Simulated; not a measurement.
The slice is one period of a (1 -1 0 0) plane through atoms; its size isn't given.

Method: r2SCAN (plane waves to 500 eV, PAW, scalar-relativistic). These are valence fields of a PAW run, semicore shells included where kept as valence: close to a nucleus they are smooth pseudo fields.

```
|@@@@%%##**==----::::....      ..::--++**%%@@|
|%%%%##**++====------::....      ::--==**##%%|
|####****++==========----::..    ..::--++**##|
|++++++++++++++++++++++==--::..  ....--====++|
|========++++**######**++==--..    ....::--==|
|----====++**##%%%%%%##**++--::..    ....::::|
|::----==++##%%@@@@@@%%##++==::..        ..::|
|..::--==++##%%@@@@@@@@##**==::..          ..|
|..::::==++**%%@@@@@@%%##++==::..            |
|  ..::--==**##%%%%%%##**++==::....          |
|  ....::--++****####**++==--::::::....      |
|    ..::--====++++++++====------::::::..    |
|    ....::----========------====----::::..  |
|    ......::::------------==========--::....|
|............::::::::::--====++++++====--::..|
|..................::::--====++++++====--::::|
|::::::..............::----==++++++====----::|
|----::::::....    ....::--==========--------|
|====----::....      ....::----====------====|
|++++++==--::..        ....::::--------==++++|
|####**++==--::..        ......::::--==++**##|
|%%%%##**++--::....          ....::--++**##%%|
|@@@@%%##++==--::..            ..::--++##%%@@|
|@@@@%%##**==--::....          ..::==++##%%@@|
```
Scale: ten equal steps from -2.04 (start of ' ') to 0.89 (end of '@'), in the order ' .:-=+*#%@'. Values: log₁₀ of the valence density in e/Å³. The map has 22 points along u (two characters each, u = 0 at the left) and 24 along v (v = 0 in the bottom row). The scale is logarithmic, as a density can span decades between atoms and voids.

```
|xx##@@@@%%==..                  ::**%%@@@@##|
|@@@@@@@@##--..........          ..++%%@@@@@@|
|@@@@@@##--..::==++++==--..        --**%%@@@@|
|%%%%**--::--**%%%%%%##**==..      ..==**##%%|
|++==::..--**@@@@@@@@@@%%##==        ..::==++|
|......::**%%@@@@@@@@@@@@%%**::          ....|
|    ..--##@@@@##xxxx@@@@@@##--              |
|    ..==##@@@@xxxxxx%%@@@@**--              |
|    ..==##@@@@##xxxx@@@@%%++..              |
|      ::**%%@@@@@@@@@@@@**::                |
|      ..==**%%@@@@@@@@##--                  |
|        ..--**##%%%%**--..    ..::::..      |
|          ..::==++==::..  ..--++**++--..    |
|              ......    ..--**######++--    |
|                      ..--**%%%%%%%%**--..  |
|                      ::++##%%@@%%%%**--..  |
|                      ::++##%%%%%%##==..    |
|....                  ::++######**==::    ..|
|++==--..              ..--++**++--..    ::==|
|%%%%**==::              ..::::::..    ::**%%|
|@@@@%%##==..                        ::**%%@@|
|@@@@@@%%**--..                    ..**%%@@@@|
|xx##@@@@##++..                  ..==%%@@@@##|
|xxxx%%@@%%++::                  ::**%%@@@@xx|
```
Scale: ten equal steps from 0.00 (start of ' ') to 0.85 (end of '@'), in the order ' .:-=+*#%@'. Values: electron localisation function (ELF). The map has 22 points along u (two characters each, u = 0 at the left) and 24 along v (v = 0 in the bottom row). Points within 0.3 Å of a nucleus are blanked (x), as the pseudised field means little there.

Problem. Which relaxed crystal do these maps come from?
A. SiO₂ (space group P6_222)
B. VSi₂ (CrSi2 type, space group P6_222)
C. TaGe₂ (space group P6_222)

Solution. A, SiO₂ (space group P6_222). Atoms on the slice: O at (0.00, 0.00); O at (0.38, 0.67)

All were relaxed with their symmetry unable to fall. Relaxed VSi2 ends with no sizeable moment though spin was allowed. Spin-orbit coupling is left out. TaGe2 is run without spin polarisation. The magnetic order is the one the run started from; other orders were not tried. (This holds for the magnetic or f-shell members.)
